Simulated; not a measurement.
The cell below belongs to a search over invented structures; it isn't taken from experiment.

Input and command of a plane-wave DFT calculation:

```yaml
crystal:
  lattice:
    - [3.13221962, 0.0, 0.0]
    - [0.0, 3.13221962, 0.0]
    - [0.0, 0.0, 5.80422044]
  atoms:
    - { symbol: Si, position: [0.0, 0.0, 0.0] }
    - { symbol: Si, position: [0.5, 0.0, 0.63161503] }
    - { symbol: Si, position: [0.0, 0.5, 0.36838497] }
    - { symbol: "N", position: [0.5, 0.0, 0.25600602] }
    - { symbol: "N", position: [0.0, 0.5, 0.74399398] }
basis:
  ecutwfc: 420
kpoints:
  mp_grid: { grid: [6, 6, 4] }
hamiltonian:
  xc: pbe
scf:
  occupations: { method: gaussian, width: 0.1 }
  lower_state_search: "off"
output:
  forces: true
  stress: true
  eigenvalues: true
relax:
  adjacent_minimum: "off"
  f_tol: 0.04
  max_steps: 70
  cell: { stress_tol: 0.4 }
```

```bash
dft run input.yaml --threads 1 --pin off --max-ram 2048MiB --backend cpu --events-out ev --progress --plain --runs-dir out
```

Processor: Arm Neoverse V1, 1 thread, on a host shared with other jobs.

Problem. Estimate time, memory and problem size.

Solution. About 70 s, peak memory 0.33 GiB. It solves 16 bands at 30 k points (after reduction by symmetry) with about 1077 plane waves (on the last cell), in 122 SCF iterations over 20 ionic steps.
